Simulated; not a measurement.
An input:

Input:
```yaml
crystal:
  lattice:
    - [1.815025333, -5.0614994671, 0.0]
    - [1.815025333, 5.0614994671, 0.0]
    - [0.0, 0.0, 4.7342768432]
  atoms:
    - { symbol: Te, position: [0.6362863735, 0.3637136265, 0.25] }
    - { symbol: Ta, position: [0.9228141475, 0.0771858525, 0.25] }
    - { symbol: Te, position: [0.3637136265, 0.6362863735, 0.75] }
    - { symbol: Ta, position: [0.0771858525, 0.9228141475, 0.75] }
kpoints:
  mp_grid: { grid: [12, 12, 9] }
  band_path:
    path:
      - [[0.0, 0.0, 0.0], [-0.5, 0.5, 0.0], [-0.2821474848, 0.7178525152, 0.0]]  # Γ-Y-C_0
      - [[0.2821474848, 0.2821474848, 0.0], [0.0, 0.0, 0.0], [0.0, 0.0, 0.5], [0.2821474848, 0.2821474848, 0.5]]  # Σ_0-Γ-Z-A_0
      - [[-0.2821474848, 0.7178525152, 0.5], [-0.5, 0.5, 0.5], [-0.5, 0.5, 0.0]]  # E_0-T-Y
      - [[0.0, 0.0, 0.0], [0.0, 0.5, 0.0], [0.0, 0.5, 0.5], [0.0, 0.0, 0.5], [-0.5, 0.5, 0.5]]  # Γ-S-R-Z-T
    npoints: 10
hamiltonian:
  xc: r2scan
  pseudopotentials: { paw: { folder: ./paw }, kind: paw }
scf:
  n_extra_bands: 8
  convergence: { dr2_threshold: 0.0000000001 }
  occupations: { method: gaussian, width: 0.05 }
checkpoint: { write: metal.run }
output:
  forces: true
  stress: true
  eigenvalues: true
  cutoff_correction: 700 eV
  dos:
    e_range: [-15.0, 12.0]
    de: 0.05
    nscf_kmesh: { grid: [18, 18, 13] }
    projected: { site_lists: { cell: [Ta, Te] } }
```

Question: How many symmetry operations and irreducible k-points will the run report?

Answer: 8 operations, 215 of 1296 k-points.

Question: With a cutoff of 500 eV, how many plane waves at Γ?

Answer: 2209.

It took around 4 core-minutes (rough) on shared server cores.

Space group Cmcm. The start of the workflow was typed in or built on a structure type; neither database checked (COD, Materials Project) lists it. Its standing as an ambient phase is unchecked. Symmetry was held in the r²SCAN relaxation; whether a distortion lowers the energy is not shown. No spin polarisation was allowed. Scalar-relativistic: spin–orbit coupling is off unless named, which matters more the heavier the elements.

Potentials: the earlier of the program's two PAW sets. The files were generated under PBE; for other functionals the program regenerates the frozen cores, and for LDA and PBEsol the local potential too.

The program is a plane-wave DFT code.
